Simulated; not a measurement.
CHCl3 on the (100) surface of Al, space group Fm-3m (No. 225) (top face towards +c; held atoms: 1, 2, 3, 4, 5, 6, 7, 8), one molecule per 31.7 Å². Starting structure (upright, lowest atom Cl over a top Al site; the molecule's atoms stand last):

```xyz
21
Lattice="5.6324 0.0000 0.0000 0.0000 5.6324 0.0000 0.0000 0.0000 26.7217" Properties=species:S:1:pos:R:3 pbc="T T T"
Al    1.4081    1.4081    8.0000
Al    1.4081    4.2243    8.0000
Al    4.2243    1.4081    8.0000
Al    4.2243    4.2243    8.0000
Al    2.8162    2.8162    9.9914
Al    2.8162    0.0000    9.9914
Al    0.0000    2.8162    9.9914
Al    0.0000    0.0000    9.9914
Al    4.2243    4.2243   11.9167
Al    4.2243    1.4081   11.9167
Al    1.4081    4.2243   11.9167
Al    1.4081    1.4081   11.9167
Al    0.0000    0.0000   13.9757
Al    0.0000    2.8162   13.9757
Al    2.8162    0.0000   13.9757
Al    2.8162    2.8162   13.9757
Cl   -1.6533    0.9572   18.9022
C     0.0165    0.6752   18.3604
Cl    0.8121   -0.4702   19.4633
Cl    0.0000    0.0000   16.7157
H     0.5724    1.6353   18.3604
```

Level of theory: DFT PBE+D3(BJ), scalar-relativistic, plane waves, PAW. Plane waves to 420 eV, a k mesh through Γ of 4×4×1 on the computed 21-atom cell and Gaussian smearing (0.10 eV); no spin polarisation. A dipole correction removes the field between periodic images along c.

E_ads is per molecule, from the clean relaxed slab and the free relaxed molecule; negative means bound; no zero-point or thermal terms, forces under 0.04 eV/Å, and the free molecule is spin-polarised where open-shell. Heights count from the highest slab atom.

(1) How strongly does it adsorb?

(2) Does the molecule survive, and how close does it come to the surface?

(3) How do the dipole along +c and the top face's work function change?

Each end is the local minimum that its start leads to.

Spin polarisation was left out, and a magnetic state may lie lower.

## Answers

(1) -0.42 eV.

(2) It stays whole. Its lowest atom lies 2.56 Å over the highest slab atom; shortest contacts H–Al 2.85 Å.

(3) The dipole changes by -0.053 e·Å a cell, the work function by +0.33 eV.

Wall times, where recorded: PBE+D3(BJ) cell relaxation, 2.6 s on 2 threads; PBE+D3(BJ) single point (3 runs, 5 to 21 atoms), 8.3 to 25 s each on 2 threads; PBE+D3(BJ) relaxation (5 runs, 5 to 21 atoms), 14 s to 20 min each on 2 to 4 threads. They ran on various Arm Neoverse and Intel Xeon processors. Launch command of the longest: `dft run input.yaml --threads 2 --pin off --max-ram 5120MiB --backend cpu --events-out ev --progress --plain --runs-dir out`. This isn't a like-for-like benchmark. The hosts were shared, and the program was a development build.
